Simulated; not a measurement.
TaS2 (CdI2 type)

```
TaS2
1.0
    3.36644     0.00000     0.00000
   -1.68322     2.91543     0.00000
    0.00000     0.00000     5.95434
Ta S
1 2
Cartesian
  0.00000   0.00000   0.00000
  0.00000   1.94362   1.51902
  1.68322   0.97181   4.43532
```

The slice is a (-1 1 0 2) plane (indices of the conventional cell) through the point (0.667, 0.333, 0.745) (fractional), spanned by u = [110] and v = [1 -1 1] in vectors of this cell: u (3.37 Å) and v (8.33 Å, at 90° to u). It covers one period; positions are fractions (u, v).

All values below come from r2SCAN+rVV10 (plane waves to 500 eV, PAW, scalar-relativistic). k mesh 16×16×8. Near the nuclei the fields are pseudised (PAW); where an atom keeps semicore shells as valence, they peak there. Spin-orbit coupling is left out, though Ta is heavy. TaS2 is run without spin polarisation. TaS2 was relaxed with its symmetry unable to fall.

Task: Predict the map of the electron localisation function (ELF) on the slice.

Result: 
```
v \ u  0.00  0.12  0.25  0.38  0.50  0.62  0.75  0.88
-----  ----  ----  ----  ----  ----  ----  ----  ----
0.90   0.89  0.88  0.76  0.29  0.06  0.29  0.76  0.88
0.80   0.05  0.04  0.02  0.01  0.01  0.01  0.02  0.04
0.70   0.88  0.82  0.50  0.06  0.02  0.06  0.50  0.82
0.60   0.88  0.88  0.79  0.30  0.03  0.30  0.79  0.88
0.50   0.85  0.79  0.52  0.10  0.03  0.10  0.52  0.79
0.40   0.31  0.20  0.13  0.25  0.34  0.25  0.13  0.20
0.30      x  0.72  0.36  0.21  0.42  0.21  0.36  0.72
0.20   0.48  0.31  0.10  0.14  0.19  0.14  0.10  0.31
0.10   0.83  0.81  0.69  0.32  0.10  0.32  0.69  0.81
0.00      x     x  0.85  0.58  0.14  0.58  0.85     x
```

Values: electron localisation function (ELF). Points within 0.5 Å of a nucleus are blanked (x), as the pseudised field means little there.
